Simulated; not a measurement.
**K₂Sn₂O₃, first-principles data**

K2Sn2O3:
```
K2Sn2O3
1.0
   -4.06048     4.06048     4.06048
    4.06048    -4.06048     4.06048
    4.06048     4.06048    -4.06048
K Sn O
4 4 6
Direct
  0.02596   0.50000   0.00000
  0.00000   0.02596   0.50000
  0.47404   0.47404   0.47404
  0.50000   0.00000   0.02596
  0.99803   0.99803   0.99803
  0.50000   0.00000   0.50197
  0.50197   0.50000   0.00000
  0.00000   0.50197   0.50000
  0.97409   0.25000   0.22409
  0.52591   0.75000   0.27591
  0.22409   0.97409   0.25000
  0.27591   0.52591   0.75000
  0.25000   0.22409   0.97409
  0.75000   0.27591   0.52591
```

Space group I2_13 (No. 199); conventional cell a = b = c = 8.121 Å, α = β = γ = 90.00°.

Method: DFT-LDA with PAW potentials. The cell and atoms are relaxed at this level. Other levels are named where they apply.

### Cell and energy

```
Property                                                      Result
-----------------------------------------------------  -------------
Volume per atom                                             19.13 Å³
Density                                                   4.51 g/cm³
Formation energy from the elements (no fitted shifts)  -1.55 eV/atom
```

### Electronic structure

```
Item                                                                                               Value
----------------------------------------  --------------------------------------------------------------
Band gap                                                                              0.89 eV (indirect)
Valence-band maximum                                                                                at H
Conduction-band minimum                   on the Γ–H line, 83 % of the way from Γ (6 equivalent valleys)
Smallest direct gap on the standard path                                                         0.95 eV
Electron effective mass                                            0.39, 0.50, 1.7 mₑ (principal values)
Hole effective mass                                                                  0.17 mₑ (isotropic)
```

### Mechanics

```
Item                                   Value
----------------------------------  --------
Bulk modulus (Birch–Murnaghan fit)  30.8 GPa
Pressure derivative B′                   5.2
```

The workflow started from a Materials Project entry (that database holds measured and hypothetical structures alike); the Crystallography Open Database copy checked does not list it. COD files the formula under space group No. 166. Its standing as an ambient phase is unchecked. The LDA relaxation kept the symmetry of its start; whether a distortion lowers the energy is not shown. The references are the lowest solids computed at this level, not always the standard phases (solids in place of the gases). Scalar-relativistic: spin–orbit coupling is off unless named, which matters more the heavier the elements.

Potentials: the later of the program's two PAW sets.
